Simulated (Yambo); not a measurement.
G0W0@PBEsol for a free-standing CdBr2 monolayer (symmetry P-3m1, slab cell 16.1 Å high) in Yambo. Reference settings: 6×6×1 Γ-centred k mesh, bands 9 to 134 and a 5 Ry block in the screening, 134 bands in G with the Bruneval-Gonze terminator, plasmon pole fitted at 27.2 eV, slab-truncated Coulomb interaction, stochastic integration of W near q = 0. The PBEsol gap Γ → Γ on this mesh is 3.18 eV; G0W0 gaps are taken between the same points.

The settings were changed. The gap went from 5.72 eV to 5.69 eV, and the shift of the valence edge from -1.13 eV to -0.87 eV.

Name the change that produced these shifts.
(A) 3×3×1 mesh
(B) no terminator
(C) 94 bands in G
(D) 94 bands in G, no terminator

B, no terminator. The others gave (gap, valence shift): 3×3×1 mesh: 5.66, -1.00 eV; 94 bands in G, no terminator: 5.69, -0.72 eV; 94 bands in G: 5.73, -1.09 eV.

Spin-orbit coupling is included.

Geometry relaxed with PBEsol; primitive cell a = b = 3.970 Å, c = 16.100 Å, α = β = 90.00°, γ = 120.00°.

This is a model layer cut from the bulk structure; whether it is stable on its own was not checked.

A shift is the quasiparticle energy of the state minus its PBEsol energy.
